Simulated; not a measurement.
With LDA in a plane-wave PAW code, Ga in the orthorhombic phase (Cmcm; Ga on 8g) relaxes to a = 7.539 Å, b = 4.511 Å, c = 4.503 Å.

Electronic character: metallic (no gap).

The first step of the workflow began from a Materials Project structure, measured or hypothetical; the Crystallography Open Database files this formula in space group No. 63, but the cells were not matched. It is not the phase usual at ambient conditions (space group No. 64). Symmetry was held in the LDA relaxation; whether a distortion lowers the energy is not shown. Axis ratios of metals converge slowly with the k-mesh, so a and c are less sure than the volume. Spin–orbit coupling is left out wherever it is not named.

Potentials: the later of the program's two PAW sets.
